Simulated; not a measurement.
SiNi3Mo2:
```xyz
12
Lattice="4.7231 0.0000 0.0000 -2.3615 4.0903 0.0000 0.0000 0.0000 7.4708" Properties=species:S:1:pos:R:3 pbc="T T T"
Si     0.0000     0.0000     0.0000
Si     0.0000     0.0000     3.7354
Ni     0.0000     1.3878     5.6031
Ni     2.3615     2.7025     1.8677
Ni     3.5212     0.6939     1.8677
Ni    -1.1597     3.3964     5.6031
Ni     1.1597     3.3964     5.6031
Ni     1.2018     0.6939     1.8677
Mo     2.3615     1.3634     6.9753
Mo     0.0000     2.7269     0.4955
Mo     0.0000     2.7269     3.2399
Mo     2.3615     1.3634     4.2309
```
The run started spin-polarised and ended ferromagnetic.

Relaxed with r²SCAN.

Task: Which orbitals make up the states near the Fermi level in r²SCAN in a plane-wave PAW code?

Result: Within 0.5 eV of the Fermi level: Ni 3d 47 %, Mo 4d 42 %. Projections are on Löwdin-orthogonalised atomic valence shells; empty p or d shells of many metals are not among them.

Task: Tabulate the density of states.

Result: States/eV per cell of 12 atoms, in 0.25 eV bins, energy from the Fermi level.

```tsv
E (eV)	total	Ni 3d	Mo 4d	Si 3p
-7.85	0.11	0.01	0.01	0.04
-7.60	0.53	0.06	0.05	0.19
-7.35	0.99	0.11	0.14	0.35
-7.10	2.51	0.23	0.38	0.84
-6.85	4.19	0.42	0.67	1.24
-6.60	4.85	0.68	0.87	1.28
-6.35	2.25	0.38	0.43	0.57
-6.10	1.63	0.30	0.32	0.47
-5.85	4.58	0.99	0.99	1.32
-5.60	6.52	1.72	1.60	1.75
-5.35	6.18	1.82	1.47	1.67
-5.10	6.29	1.94	1.66	1.52
-4.85	9.37	4.23	2.32	1.44
-4.60	10.15	5.21	2.50	1.20
-4.35	9.17	5.33	2.04	0.87
-4.10	12.21	7.64	2.67	0.81
-3.85	13.74	9.60	2.63	0.64
-3.60	19.12	13.95	3.69	0.51
-3.35	19.95	13.76	4.46	0.61
-3.10	19.84	13.61	4.54	0.53
-2.85	25.92	18.34	5.05	0.80
-2.60	20.23	13.75	4.26	0.58
-2.35	18.50	12.50	3.88	0.50
-2.10	11.01	7.19	2.55	0.34
-1.85	15.17	11.45	2.48	0.36
-1.60	17.35	14.26	2.08	0.34
-1.35	18.60	14.37	2.97	0.58
-1.10	16.69	11.13	3.95	0.69
-0.85	13.49	7.04	4.95	0.51
-0.60	17.04	7.78	7.52	0.41
-0.35	14.13	6.16	6.34	0.43
-0.10	10.72	4.80	4.68	0.34
0.15	5.25	2.63	2.10	0.19
0.40	7.16	4.11	2.55	0.24
0.65	7.71	3.57	3.24	0.48
0.90	7.12	2.53	3.49	0.60
1.15	7.22	1.97	4.07	0.58
1.40	6.43	1.44	4.07	0.41
1.65	7.03	1.13	4.99	0.36
1.90	10.13	1.16	7.87	0.42
2.15	7.68	0.83	5.88	0.34
2.40	7.89	0.84	5.62	0.39
2.65	9.20	0.86	6.41	0.45
2.90	4.83	0.46	3.12	0.35
3.15	3.30	0.30	1.96	0.37
3.40	3.81	0.35	2.01	0.53
3.65	3.78	0.36	1.77	0.65
3.90	4.01	0.34	1.67	0.64
4.15	4.14	0.34	1.57	0.67
4.40	2.84	0.27	0.94	0.66
4.65	2.39	0.23	0.77	0.73
```

Space group P6_3/mmc. The workflow started from a Materials Project entry (that database holds measured and hypothetical structures alike); the Crystallography Open Database copy checked does not list it. Its standing as an ambient phase is unchecked. The r²SCAN relaxation kept the symmetry of its start; its stability against distortions is not shown here. The final state is ferromagnetic, the only order run, not a proven ground state. Other orbital occupations within this spin state were not tried. For itinerant 3d metals, meta-GGAs of the SCAN family and hybrids are commonly reported to give too large moments. Scalar-relativistic: spin–orbit coupling is off unless named, which matters more the heavier the elements.

Potentials: the later of the program's two PAW sets.
